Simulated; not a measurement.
Yb2Sn in space group P6_3/mmc (No. 194; Yb on 2a, Yb on 2d, Sn on 2c), DFT-r²SCAN with PAW potentials, all energies at zero smearing, with the estimated change up to a 700 eV cutoff added, with one set of potentials and settings (totals compare only within such a set). Cell of 6 atoms (4 Yb, 2 Sn): -67305.008 eV.

| element | reference phase | E (eV/atom) |
|---|---|---|
| Yb | Fm-3m, 1 atoms in the cell | -13805.8374 |
| Sn | Fd-3m, 2 atoms in the cell | -6038.6401 |

Formation energy per atom, worked out: (-67305.008 − 4×(-13805.8374) − 2×(-6038.6401))/6 = -0.730 eV/atom (-70 kJ per mol of atoms), at 0 K, without zero-point energy or fitted corrections.

The workflow started from an entry of the Crystallography Open Database (COD). Its standing as an ambient phase is unchecked. The cell was relaxed with r²SCAN under the symmetry of its start; whether a distortion lowers the energy is not shown. The workflow began spin-polarised and lost its moments. The 4f shell is in the valence. No Hubbard U is applied. The references are the lowest solids computed at this level, not always the standard phases. Spin–orbit coupling is left out wherever it is not named.

Potentials: the later of the program's two PAW sets.
